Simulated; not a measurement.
BeS:
```cif
data_Be2S2
_chemical_formula_sum 'Be2 S2'
_space_group_name_H-M_alt 'P 1'
_space_group_IT_number 1
_cell_length_a 3.27103
_cell_length_b 3.27103
_cell_length_c 5.20655
_cell_angle_alpha 90.000
_cell_angle_beta 90.000
_cell_angle_gamma 120.000
loop_
_space_group_symop_operation_xyz
  'x, y, z'
loop_
_atom_site_label
_atom_site_type_symbol
_atom_site_fract_x
_atom_site_fract_y
_atom_site_fract_z
_atom_site_occupancy
Be1 Be 0.00000 0.00000 0.00000 1
Be2 Be 0.00000 0.00000 0.50000 1
S1 S 0.33333 0.66667 0.25000 1
S2 S 0.66667 0.33333 0.75000 1
```

Relaxed with PBEsol. 

**Question.** HSE06 on this cell (PAW) gives a gap of 2.24 eV. What does PBEsol give?

**Answer.** 1.39 eV.

Cost on shared cores: the PBEsol run (SCF on a 10×10×6 mesh, then bands and DOS) about 10 core-seconds (a rough figure), the HSE06 run (SCF on 7×7×4, then a few points) very roughly 60 core-seconds; the tasks are unlike.

Space group P6_3/mmc (NiAs type). The start of the workflow was typed in or built on a structure type; neither database checked (COD, Materials Project) lists it. COD files the formula under space group No. 216, so this cell is another polymorph or a model. Its standing as an ambient phase is unchecked. The cell was relaxed with PBEsol under the symmetry of its start. At this level the phase is dynamically unstable (imaginary phonons).

Potentials: the earlier of the program's two PAW sets. The files were generated under PBE; for other functionals the program regenerates the frozen cores, and for LDA and PBEsol the local potential too.

The program is a plane-wave DFT code.
